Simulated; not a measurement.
Data:

CoN:
```yaml
crystal:
  lattice:
    - [0.00000, 2.09880, 2.09880]
    - [2.09880, 0.00000, 2.09880]
    - [2.09880, 2.09880, 0.00000]
  atoms:
    - { symbol: Co, position: [0.00000, 0.00000, 0.00000] }
    - { symbol: N, position: [0.75000, 0.75000, 0.75000] }
```

This is the PBEsol-relaxed structure.

All from DFT-PBEsol with PAW potentials, unless another level is named. Predict the electronic character.

metallic (no gap).

Predict the density of states at the Fermi level.

0.72 states/eV per atom (mean over ±0.08 eV).

Next, the formation energy from the elements (no fitted shifts)?

-0.020 eV/atom.

Space group F-43m (zinc blende). The first step of the workflow began from a Materials Project structure, measured or hypothetical; the Crystallography Open Database copy checked does not list it. Whether it is the stable phase at ambient conditions was not checked. The cell was relaxed with PBEsol under the symmetry of its start; its stability against distortions is not shown here. The run is not spin-polarised. The references are the lowest solids computed at this level, not always the standard phases (solids in place of the gases).

Potentials: the later of the program's two PAW sets.
